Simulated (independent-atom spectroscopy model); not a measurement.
## DyMg₅: ion backscattering

Material: DyMg₅, density 3.182 g/cm³ (from a DFT-relaxed cell). Simulated ion backscattering from a thin film (Rutherford cross sections with L'Ecuyer screening, mean atomic weights, no energy loss or resonances); ideal resolution, and atoms about as light as the ion give no peak.

Input settings:

```yaml
task: "rbs"
elements: ["Dy", "Mg"]
counts: [1, 5]
density: 3.182   # g/cm^3
ion: "He"
ion_energy: 2.0   # MeV
scattering_angle: 120   # deg
```

Conditions: 2 MeV ⁴He ions, scattering angle 120°.

```
energy (keV)  assignment  relative intensity  kinematic factor  cross section (b/sr)
        1214          Mg                16.2            0.6070                 0.321
        1858          Dy               100.0            0.9288                  9.89
```
